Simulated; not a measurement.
BaInHO2:
Space group P4/mmm (No. 123); a = 4.284 Å, b = 4.284 Å, c = 3.881 Å, α = 90.00°, β = 90.00°, γ = 90.00°

| atom | site | symmetry | x | y | z |
|---|---|---|---|---|---|
| Ba | 1d | 4/mmm | 0.5000 | 0.5000 | 0.5000 |
| In | 1a | 4/mmm | 0.0000 | 0.0000 | 0.0000 |
| O | 2f | mmm. | 0.0000 | 0.5000 | 0.0000 |
| H | 1b | 4/mmm | 0.0000 | 0.0000 | 0.5000 |

Relaxed with PBEsol.

Task: Decompose the optical modes at the zone centre into irreducible representations, and say which are infrared and Raman allowed.

Result: Point group 4/mmm: Γ_opt = 3A2u + B2u + 4Eu. Infrared: A2u, Eu. Raman: none.

Task: Assign frequencies (DFPT, plane-wave PAW PBEsol; without the LO–TO term).

Result: A2u 66, Eu 103, A2u 105, B2u 108, Eu 183, Eu 421, Eu 656, A2u 1479 cm⁻¹.

Subscripts of B labels follow the axes of the standard setting.

The start of the workflow was typed in or built on a structure type; neither database checked (COD, Materials Project) lists it. Whether it is the stable phase at ambient conditions was not checked. The PBEsol relaxation kept the symmetry of its start. At this level the phase is dynamically unstable (imaginary phonons). Scalar-relativistic: spin–orbit coupling is off unless named, which matters more the heavier the elements.

Potentials: the earlier of the program's two PAW sets. The files were generated under PBE; for other functionals the program regenerates the frozen cores, and for LDA and PBEsol the local potential too.
